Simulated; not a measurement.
Ga₂Pt (fluorite or antifluorite type), relaxed with LDA (plane waves, PAW): a = 5.868 Å, b = 5.868 Å, c = 5.868 Å, α = 90.00°, β = 90.00°, γ = 90.00°.

| Item | Value |
|---|---|
| ΔH_f (eV/atom) | -0.59 |

Task: The same phase is relaxed and computed with r²SCAN in the same code. What are the cell and these values now?

Result: a = b = c = 5.9333 Å, α = β = γ = 90.00°.

- ΔH_f (eV/atom) = -0.63

Standing as an ambient phase not checked: Ga2Pt, fluorite or antifluorite type. All cells were relaxed under the symmetry of their starts (and spin orders); stability against distortions was not tested throughout. Rows with no word on spin ran without spin polarisation. Spin–orbit coupling is left out wherever it is not named.

Potentials: the later of the program's two PAW sets.

The program is a plane-wave DFT code.

Formation energies count from the lowest solids of the elements computed at the same level, not from gases.
